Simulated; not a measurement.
GaP (CsCl type, Pm-3m), a = b = c = 3.162 Å, α = β = γ = 90.00°.

Relaxed with PBEsol.

Task: Decompose the optical modes at the zone centre into irreducible representations, and say which are infrared and Raman allowed.

Result: Point group m-3m: Γ_opt = T1u. Infrared: T1u. Raman: none.

Task: Assign frequencies (DFPT, plane-wave PAW PBEsol).

Result: T1u 121 cm⁻¹.

The cell is a constructed one: a structure type filled with these elements; neither database checked (COD, Materials Project) lists it. It is not the phase usual at ambient conditions (space group No. 216). Symmetry was held in the PBEsol relaxation. At this level the phase is mechanically unstable. As this level gives no gap, phonon frequencies hold no LO–TO term and depend on the k-mesh and smearing (Fermi–Dirac, 0.1 eV here). Scalar-relativistic: spin–orbit coupling is off unless named, which matters more the heavier the elements.

Potentials: the earlier of the program's two PAW sets. The files were generated under PBE; for other functionals the program regenerates the frozen cores, and for LDA and PBEsol the local potential too.
